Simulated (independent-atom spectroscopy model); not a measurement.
Microprobe k-ratios of RbMgPO₄

Material: RbMgPO₄, density 3.088 g/cm³ (from a DFT-relaxed cell). Simulated microprobe data: single-scattering Monte Carlo (8000 tracks, Dirac elastic cross sections, Joy-Luo stopping), k-ratios against notional pure-element standards, absorption on the way out, no fluorescence or Coster-Kronig feeding. H to Be give no line. Absorption of lines under 1 keV comes from tables that are poor there, so their k-ratios are uncertain by tens of per cent; lines near an edge of the matrix are ill-defined too.

Beam 10 keV at normal incidence, take-off angle 52.5°.

```
 line  mass share (%)  k-ratio  k / mass fraction  escaping fraction  mean depth (nm)
Rb Lα            41.7    0.339               0.81               0.88              280
Mg Kα            11.9    0.112               0.94               0.82              290
 P Kα            15.1    0.131               0.87               0.82              270
 O Kα            31.3    0.198               0.63               0.46              320
```

Run: 0.43 s of CPU time on 1 thread of Intel(R) Xeon(R) Processor @ 2.60GHz (shared host), peak memory 0.87 GiB. The time includes the standards where they had not yet been cached.
